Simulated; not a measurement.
Ga2AsN and its competing phases

All numbers below come from DFT PBE, scalar-relativistic, plane waves, PAW. All cells share a 420 eV cutoff and Γ-centred k meshes spaced at most about 0.3 Å⁻¹ (about 0.25 or finer for metals, 2π included). No spin polarisation.

Energies over the elements count from the elements' standard structures at the same level (N₂ as a molecule), with no fitted energy shifts.

All energies are static (0 K, no zero-point motion). The reference form of As is held partly by dispersion forces, which this level lacks.

The competitors are the elements and 4 reference phases of this chemical system (from databases or known types: Ga2AsN, Ga3As, GaAs, GaN), relaxed at the same level; other known phases may be missing.

The candidate was reached from: As and N ordered on zinc blende sites.

```yaml
crystal:
  lattice:
    - [3.63997, 0.00000, 0.00000]
    - [0.00000, 3.63997, 0.00000]
    - [0.00000, 0.00000, 5.15860]
  atoms:
    - { symbol: Ga, position: [0.00000, 0.50000, 0.19800] }
    - { symbol: Ga, position: [0.50000, 0.00000, 0.80200] }
    - { symbol: As, position: [0.50000, 0.50000, 0.50000] }
    - { symbol: N, position: [0.00000, 0.00000, 0.00000] }
```

Question: Into what would it decompose?

Answer: Its formation energy is -0.077 eV/atom. The lowest competing mixture at this composition is this:

| phase | space group | source | share of atoms | ΔE_f (eV/atom) |
| --- | --- | --- | --- | --- |
| GaAs | F-43m (No. 216) | COD | 0.5000 | -0.352 |
| GaN | P6_3mc (No. 186) | Materials Project | 0.5000 | -0.443 |

The mixture lies at -0.397 eV/atom, and the candidate lies 0.32 eV/atom above it. The candidate matches no cell in the subsets of the Crystallography Open Database and the Materials Project at hand. The margin is far too high for a likely synthesis.
